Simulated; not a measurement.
# Relaxation of AlMoAs

These are results of DFT PBEsol, scalar-relativistic, plane waves, PAW, not measurements. Run with 420 eV cutoff, 10×10×6 k-mesh, Gaussian smearing of 0.10 eV, no spin polarisation.

What was changed in NbSiAs: Nb → Mo, Si → Al on all its sites, cell and atoms relaxed.

Command:

```bash
dft run input.yaml --threads 1 --pin off --max-ram 2560MiB --backend cpu --events-out ev --progress --plain --runs-dir out
```

Input:

```yaml
crystal:
  lattice:
    - [3.4777215618, 0.0, 0.0]
    - [0.0, 3.4777215618, 0.0]
    - [0.0, 0.0, 7.7656228876]
  atoms:
    - { symbol: Mo, position: [0.5, 0.0, 0.2657672844] }
    - { symbol: Mo, position: [0.0, 0.5, 0.7342327156] }
    - { symbol: Al, position: [0.0, 0.0, 0.0] }
    - { symbol: Al, position: [0.5, 0.5, 0.0] }
    - { symbol: As, position: [0.5, 0.0, 0.6132115178] }
    - { symbol: As, position: [0.0, 0.5, 0.3867884822] }
basis:
  ecutwfc: 420
kpoints:
  mp_grid: { grid: [10, 10, 6] }
hamiltonian:
  xc: pbesol
scf:
  occupations: { method: gaussian, width: 0.1 }
output:
  forces: true
  stress: true
  eigenvalues: true
relax:
  adjacent_minimum: "off"
  f_tol: 0.01
  max_steps: 60
  cell: { stress_tol: 0.1 }
```

F is the free energy. Steps run on the plane waves of an earlier cell, but the last one, and at times one on the way, on a freshly chosen basis, so a repeated geometry can differ a little in energy.

Steps:

| step | F − F(1) (eV) | largest force component (eV/Å) | V (Å³/atom) | P (GPa) |
| --- | --- | --- | --- | --- |
| 1 | 0.0000 | 0.065 | 15.654 | 0.07 |
| 2 | 0.0007 | 0.092 | 15.671 | -0.20 |
| 3 | -0.0006 | 0.002 | 15.658 | -0.01 |
| 4 | -0.0006 | 0.002 | 15.658 | -0.01 |

Relaxed structure:

```xyz
6
Lattice="3.4756 0.0000 0.0000 0.0000 3.4756 0.0000 0.0000 0.0000 7.7769" Properties=species:S:1:pos:R:3 pbc="T T T"
Mo    1.7378    0.0000    2.0652
Mo    0.0000    1.7378    5.7117
Al    0.0000    0.0000    0.0000
Al    1.7378    1.7378    0.0000
As    1.7378    0.0000    4.7627
As    0.0000    1.7378    3.0142
```

Symmetry: P4/nmm, No. 129, tetragonal system. Conventional cell: a = 3.476 Å, b = 3.476 Å, c = 7.777 Å, α = 90.00°, β = 90.00°, γ = 90.00°. Mo (site symmetry 4mm) is surrounded by 5 As at 2.63 to 2.70 Å and 4 Al at 2.70 Å. Al (site symmetry -4m2) is surrounded by 4 Al at 2.46 Å and 4 Mo at 2.70 Å. Around As (site symmetry 4mm) lie 5 Mo at 2.63 to 2.70 Å and 4 As at 3.02 Å.

The run converged. Time: 59 s on 1 thread of Arm Neoverse V2 (shared host), peak memory 0.52 GiB.